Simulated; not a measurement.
A model phase of O2 is hexagonal.

Simulated powder pattern, Cu Kα, λ = 1.54184 Å (kinematic, ideal powder, no thermal factors, no anomalous dispersion; the 18 strongest lines at most, above 1 %, up to 2θ = 90°):

```
2θ (°)  I/Imax (%)
------  ----------
30.30          100
53.83           13
63.03          6.8
64.53          5.5
72.93          3.3
80.97          4.6
87.49          4.0
```

Task: Index the lines and give the lattice centring and cell parameters.

Result: Centring P, a = 5.8996 Å, b = 5.8996 Å, c = 1.5056 Å, α = 90.00°, β = 90.00°, γ = 120.00°. Lines: 30.30° (1 1 -2 0), 53.83° (3 0 -3 0), 63.03° (2 2 -4 0), 64.53° (1 0 -1 1), 72.93° (2 0 -2 1), 80.97° (2 1 -3 1), 87.49° (4 1 -5 0). The structure behind the pattern has space group P6/mmm (No. 191); the lines alone need not fix it.

Cell and atoms are relaxed ones (PBE+D3(BJ), spin-polarised, without moments). This is a model phase: the elements were set into a structure type, and it need not exist. By spglib and pymatgen, symprec 0.01 Å.
